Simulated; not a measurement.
Given:

H:
```xyz
4
Lattice="2.8678 0.0000 0.0000 -1.4339 2.4836 0.0000 0.0000 0.0000 4.3655" Properties=species:S:1:pos:R:3 pbc="T T T"
H      0.0000     1.6557     0.7057
H      1.4339     0.8279     3.6598
H      1.4339     0.8279     2.8885
H      0.0000     1.6557     1.4770
```

This is the LDA-relaxed structure.

Q: All from the unnamed program at the LDA level (PAW), unless another level is named. Predict the band gap.

A: 6.43 eV (indirect).

Q: And the smallest direct gap on the standard path?

A: 6.78 eV.

Q: Predict the conduction-band minimum.

A: at Γ.

Q: Next, the valence-band maximum?

A: on the K–Γ line, 45 % of the way from K.

Space group P6_3/mmc. The LDA relaxation kept the symmetry of its start. The substance is a gas or liquid at ambient conditions; this is its low-temperature solid. A crystal of weakly bound units computed without a dispersion correction: the cell and the soft elastic constants depend strongly on that.

Potentials: the later of the program's two PAW sets.
